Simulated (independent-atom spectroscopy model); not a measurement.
## X-ray reflectivity of MgF₂ / CoSi₂ / InP

Calculated: specular X-ray reflectivity by Parratt recursion with Névot-Croce roughness and Henke factors; no beam divergence or background; θ is the grazing angle of incidence, not 2θ. Photon energy 8047.8 eV; layers from the top.

```
layer  density (g/cm³)  thickness (nm)  roughness of its top (nm)
 MgF₂             2.99            2.83                       0.14
CoSi₂             4.22            1.99                       0.13
  InP             4.81       substrate                       0.18
```

| θ (°) | log₁₀ R |
| --- | --- |
| 0.1 | -0.01 |
| 0.15 | -0.02 |
| 0.2 | -0.04 |
| 0.25 | -0.08 |
| 0.3 | -0.34 |
| 0.35 | -1.09 |
| 0.4 | -1.57 |
| 0.45 | -1.95 |
| 0.5 | -2.29 |
| 0.55 | -2.60 |
| 0.6 | -2.87 |
| 0.65 | -3.10 |
| 0.7 | -3.29 |
| 0.75 | -3.43 |
| 0.8 | -3.53 |
| 0.85 | -3.61 |
| 0.9 | -3.68 |
| 0.95 | -3.74 |
| 1 | -3.80 |
| 1.05 | -3.86 |
| 1.1 | -3.91 |
| 1.15 | -3.97 |
| 1.2 | -4.01 |
| 1.25 | -4.06 |
| 1.3 | -4.09 |
| 1.35 | -4.12 |
| 1.4 | -4.14 |
| 1.45 | -4.16 |
| 1.5 | -4.18 |
| 1.55 | -4.20 |
| 1.6 | -4.23 |
| 1.65 | -4.26 |
| 1.7 | -4.30 |
| 1.75 | -4.35 |
| 1.8 | -4.40 |
| 1.85 | -4.47 |
| 1.9 | -4.54 |
| 1.95 | -4.63 |
| 2 | -4.73 |
| 2.05 | -4.85 |
| 2.1 | -4.98 |
| 2.15 | -5.12 |
| 2.2 | -5.29 |
| 2.25 | -5.45 |
| 2.3 | -5.61 |
| 2.35 | -5.73 |
| 2.4 | -5.78 |
| 2.45 | -5.75 |
| 2.5 | -5.69 |
| 2.55 | -5.61 |
| 2.6 | -5.55 |
| 2.65 | -5.50 |
| 2.7 | -5.46 |
| 2.75 | -5.44 |
| 2.8 | -5.43 |
| 2.85 | -5.43 |
| 2.9 | -5.44 |
| 2.95 | -5.46 |
| 3 | -5.48 |
| 3.05 | -5.51 |

The reflectivity stays below one half from 0.3° on. Away from its ends the grid shows 1 minimum deeper than 0.02 in log₁₀ R, and log₁₀ R is -5.5 at 3.05°.
